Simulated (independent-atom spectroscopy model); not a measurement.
Calculated: angle-resolved photoelectron peak ratio of a uniform film on a substrate, with effective attenuation lengths from TPP-2M inelastic mean free paths (nominal band gaps) corrected for elastic scattering by the single-scattering albedo, Dirac-Hartree-Slater cross sections, magic-angle geometry in the dipole approximation. Angles are from the surface normal. Film Nb₂O₅ (4.3 g/cm³) on InP (4.81 g/cm³), photon energy 9251.7 eV, peaks Nb 2p3/2 (film) and In 2p3/2 (substrate).

Attenuation lengths: 9.38 nm for the film peak in the film, 7.73 nm for the substrate peak in the film and 8.48 nm in the substrate.

Problem. The model is R = R∞·[1 − exp(−d/(L_f cos θ))]/exp(−d/(L_s cos θ)), with L_f and L_s the lengths of the film and substrate peaks in the film, and R∞ = 0.4836 the ratio of the two bulk signals. How thick is the film?

```
emission angle (°)  film/substrate ratio
                 0                 0.237
                10                 0.241
                20                 0.256
                30                 0.285
                40                 0.337
                45                 0.376
                50                 0.430
                55                 0.509
```

Solution. d = 3.5 nm. At normal emission 1 − exp(−d/L_f) = 0.311 and exp(−d/L_s) = 0.636, which gives R ≈ 0.237.
